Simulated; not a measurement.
SrScO2F:
```
SrScO2F
1.0
    4.09252     0.00000     0.00000
    0.00000     4.09252     0.00000
    0.00000     0.00000     4.02626
Sr Sc O F
1 1 2 1
Direct
  0.50000   0.50000   0.50000
  0.00000   0.00000   0.00000
  0.50000   0.00000   0.00000
  0.00000   0.50000   0.00000
  0.00000   0.00000   0.50000
```

Relaxed with PBEsol. Special points in fractions of this cell's reciprocal vectors: Γ (0.000, 0.000, 0.000); X (0.000, 0.500, 0.000); M (0.500, 0.500, 0.000); Z (0.000, 0.000, 0.500); R (0.000, 0.500, 0.500); A (0.500, 0.500, 0.500).

Question: List the band energies nearest the valence-band maximum at these points for PBEsol in a plane-wave PAW code.

Answer: In eV from the valence-band maximum; about four levels below and three above (degenerate sets whole), none deeper than 8.9 eV; points with the same levels are listed once.

```json
[
 {"k": "Γ", "below": "-1.55 -1.17 -0.40 -0.40", "above": "3.22 3.30 3.30"},
 {"k": "X", "below": "-2.04 -1.88 -1.79 -1.07", "above": "3.68 4.87 5.24"},
 {"k": "M", "below": "-3.10 -2.50 -2.50 -0.10", "above": "4.96 5.26 5.26"},
 {"k": "Z", "below": "-2.32 -2.32 -2.04 -0.49 -0.49", "above": "3.96 4.59 4.59"},
 {"k": "R", "below": "-1.95 -1.76 -1.45 -1.15", "above": "4.35 5.51 5.64"},
 {"k": "A", "below": "-3.08 -1.61 -1.61 0.00", "above": "4.70 5.74 5.74"}
]
```

Space group P4/mmm. The start of the workflow was typed in or built on a structure type; neither database checked (COD, Materials Project) lists it. Its standing as an ambient phase is unchecked. Symmetry was held in the PBEsol relaxation. At this level the phase is dynamically unstable (imaginary phonons). No spin polarisation was allowed. The volume moved by -17 % from the start of the relaxation. Spin–orbit coupling is left out wherever it is not named.

Potentials: the earlier of the program's two PAW sets. The files were generated under PBE; for other functionals the program regenerates the frozen cores, and for LDA and PBEsol the local potential too.
